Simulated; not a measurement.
HgS:
```cif
data_Hg3S3
_chemical_formula_sum 'Hg3 S3'
_space_group_name_H-M_alt 'P3221'
_space_group_IT_number 154
_space_group_name_Hall 'P 32 2"'
_cell_length_a 4.20079
_cell_length_b 4.20079
_cell_length_c 9.57356
_cell_angle_alpha 90.000
_cell_angle_beta 90.000
_cell_angle_gamma 120.000
loop_
_atom_site_label
_atom_site_type_symbol
_atom_site_symmetry_multiplicity
_atom_site_Wyckoff_symbol
_atom_site_fract_x
_atom_site_fract_y
_atom_site_fract_z
_atom_site_occupancy
Hg1 Hg 3 a 0.26719 0.26719 0.00000 1
S1 S 3 b 0.51634 0.51634 0.50000 1
```

Relaxed with r²SCAN+D4.

**Question.** Tabulate the valence density and the electron localisation function along the shortest Hg–S contact (2.38 Å), r²SCAN+D4 in a plane-wave PAW code.

**Answer.** 

```csv
distance from Hg (Å),density (e/Å³),ELF
0.24,14.57,0.70
0.36,11.75,0.63
0.48,8.71,0.56
0.59,5.86,0.49
0.71,3.54,0.42
0.83,1.92,0.33
0.95,1.05,0.27
1.07,0.74,0.28
1.19,0.66,0.41
1.31,0.69,0.63
1.43,0.79,0.78
1.55,0.94,0.84
1.66,1.09,0.83
1.78,1.15,0.74
1.90,1.04,0.54
2.02,0.76,0.23
2.14,0.39,0.04
```

The density is the valence pseudo-density with augmentation charge, so density and ELF within about 1 Å of a nucleus are not all-electron values.

Space group P3_221. Symmetry was held in the r²SCAN+D4 relaxation; of distortions, only those at the zone centre were tested. Spin–orbit coupling is left out wherever it is not named.

Potentials: the later of the program's two PAW sets.
